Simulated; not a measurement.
YN:
```
YN
1.0
    0.00000     2.44791     2.44791
    2.44791     0.00000     2.44791
    2.44791     2.44791     0.00000
N Y
1 1
Direct
  0.00000   0.00000   0.00000
  0.50000   0.50000   0.50000
```

Relaxed with r²SCAN. Special points in fractions of this cell's reciprocal vectors: Γ (0.000, 0.000, 0.000); X (0.500, 0.000, 0.500); U (0.625, 0.250, 0.625); K (0.375, 0.375, 0.750); L (0.500, 0.500, 0.500); W (0.500, 0.250, 0.750).

### Question
List the band energies nearest the valence-band maximum at these points for r²SCAN with spin–orbit coupling (plane waves, PAW).

### Answer
In eV from the valence-band maximum; about four levels below and three above (degenerate sets whole), none deeper than 8.9 eV; points with the same levels are listed once.

| k | below | above |
|---|---|---|
| Γ | 0.00 0.00 0.00 0.00 | 3.52 3.52 3.52 3.52 |
| X | -0.46 -0.46 -0.37 -0.37 | 0.56 0.56 7.29 7.29 |
| U | -1.62 -1.62 -1.35 -1.35 | 2.84 2.84 6.76 6.76 |
| L | -2.30 -2.30 -2.30 -2.30 | 6.19 6.19 6.81 6.81 |
| W | -1.61 -1.61 -1.49 -1.49 | 4.41 4.41 4.44 4.44 |

Space group Fm-3m (rock salt). The r²SCAN relaxation kept the symmetry of its start. No spin polarisation was allowed.

Potentials: the later of the program's two PAW sets.
